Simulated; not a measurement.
Formation energy of RaS in the NiAs-type structure

Computed with an electronic-structure code (plane waves, PAW, 600 eV cutoff): PBEsol, scalar-relativistic, no spin polarisation, 6×6×4 k-mesh, Gaussian smearing of 0.05 eV. The datasets are the program's generated set soft_2.

This is a trial structure: the heavier alkaline earths' oxides and chalcogenides take the rock-salt structure.

Symmetry: P6_3/mmc, No. 194, hexagonal system. The conventional cell has a = 4.498 Å, b = 4.498 Å, c = 7.914 Å, α = 90.00°, β = 90.00°, γ = 120.00°. Ra (site symmetry -3m) has 6 S at 3.26 Å as nearest neighbours. S (site symmetry -6m2) has 6 Ra at 3.26 Å as nearest neighbours. (Neighbours are counted to 15 % beyond the shortest distance.)

The elements were computed in their standard states with the same datasets, cutoff and functional (metals past bismuth relaxed, though not below 94.5 % of their measured volumes, the rest of the way estimated from pressure and bulk modulus). Absolute energies hang on the potentials; compare differences alone.

Energy of the relaxed cell (4 atoms, smearing extrapolated to zero): -32148.094 eV. Elements, in eV/atom: Ra -15185.392, S -884.892.

Problem. What is the formation energy?

Solution. [-32148.094 − (2 × -15185.392 + 2 × -884.892)] / 4 = -1.88 eV/atom, or -182 kJ per mole of atoms.

The value is for 0 K, without zero-point energy. Uncorrected semilocal values for oxides, chalcogenides and halides often miss by tenths of an eV an atom. A negative value shows stability against the elements alone, not against other compounds or structures.

Formal charges Ra²⁺, S²⁻ balance and leave closed shells on every ion, so a band insulator is expected, and the gap is 2.27 eV.

Semilocal functionals underestimate band gaps, commonly by a third or more. No spin–orbit coupling, a notable omission for heavy elements.

Wall times with 4 atoms in the input, where recorded: PBEsol fixed-volume relaxation (4 runs), 4.5 to 7.8 s each; PBEsol single point, 12 s. They ran on 4 threads of Intel Xeon Platinum 8375C (Ice Lake). Launch command: `dft run input.yaml --threads 4 --pin off --max-ram 4096MiB --backend cpu --events-out ev --progress --plain --runs-dir out`. The times give a sense of scale, and aren't a controlled comparison. The hosts were shared, and the program was a development build.
